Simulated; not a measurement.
**A decomposition energy, worked out: ZnSeS**

These are results of an electronic-structure code, DFT PBE, scalar-relativistic, plane waves, PAW, not measurements. Settings: cutoff 420 eV, Γ-centred meshes spaced at most about 0.3 Å⁻¹, and about 0.25 Å⁻¹ or finer for metals (2π included), Gaussian smearing. No spin polarisation.

Energies over the elements count from the elements' standard structures at the same level, with no fitted energy shifts.

These are static total energies at zero pressure. The reference forms of S and Se are held partly by dispersion forces, which this level lacks.

A trial structure of ZnSeS (reached from: LaClO type (P4/nmm); relaxed: space group P4/nmm (No. 129), a = 4.252 Å, c = 7.258 Å) has a formation energy of -0.185 eV/atom. At its composition the lowest mixture among the elements and 6 reference phases computed alike (others may be missing) consists of these:

| phase | source | ΔE_f (eV/atom) |
| --- | --- | --- |
| Se (solid) | element | 0.000 |
| ZnS (F-43m) | COD | -0.822 |

Task: Write the balanced decomposition and find its energy per atom, per formula unit and per mole of formula units.

Result: Balancing Zn, Se and S gives ZnSeS → Se + ZnS. The left side holds 3 atoms, and the products take 1/3 (Se) and 2/3 (ZnS) of them. The mixture therefore lies at 1/3 × (0.000) + 2/3 × (-0.822) = -0.548 eV/atom. The reaction energy is -0.548 − (-0.185) = -0.363 eV/atom. Times 3 atoms that is -1.089 eV per ZnSeS, and times 96.485 it is -105 kJ per mole of ZnSeS. Decomposition is downhill, so the trial structure is unstable against this mixture.
